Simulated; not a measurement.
Problem. Write an input for a single-point calculation of PaIr2 with PBE+U (U_eff = 3 eV on Pa 5f) (scalar-relativistic), a cutoff of 420 eV (density cutoff 4 times that), a Γ-centred 4×4×4 mesh and Gaussian smearing of 0.05 eV, with collinear spin, starting moments 0.05, 0.00, 0.00 μB on the atoms in order. Forces, stress and eigenvalues are wanted, and also Löwdin populations, the open shells' occupation matrices. No search for lower electronic states. The structure:
```
Pa Ir
1.0
     4.3268569527    0.0000000000    0.0000000000
    -2.1634284764    3.7471680396    0.0000000000
     0.0000000000    0.0000000000    3.7630048706
Pa Ir
1 2
Direct
  0.0000000000 0.0000000000 0.0000000000
  0.3333333333 0.6666666667 0.5000000000
  0.6666666667 0.3333333333 0.5000000000
```

Solution. 
```yaml
crystal:
  lattice:
    - [4.3268569527, 0.0, 0.0]
    - [-2.1634284764, 3.7471680396, 0.0]
    - [0.0, 0.0, 3.7630048706]
  atoms:
    - { symbol: Pa, position: [0.0, 0.0, 0.0], spin: 0.05 }
    - { symbol: Ir, position: [0.3333333333, 0.6666666667, 0.5] }
    - { symbol: Ir, position: [0.6666666667, 0.3333333333, 0.5] }
basis:
  ecutwfc: 420
  ecutrho_ratio: 4
kpoints:
  mp_grid: { grid: [4, 4, 4] }
hamiltonian:
  xc: pbe
  hubbard: { sites: [{ species: Pa, l: f, u_eff: 3.0 }] }
scf:
  occupations: { method: gaussian, width: 0.05 }
  lower_state_search: "off"
output:
  forces: true
  stress: true
  eigenvalues: true
  populations: true
  hubbard: { sites: [{ species: Pa, l: f }] }
magnetization:
  spin_polarized: true
```

Run as written, it has 47 valence electrons, 1195 plane waves at Γ, 24 symmetry operations and 12 irreducible k-points; it took 35 SCF iterations in all. It took about 11 core-seconds on a shared host.

The structure was built from a prototype; whether the compound forms in it isn't claimed.
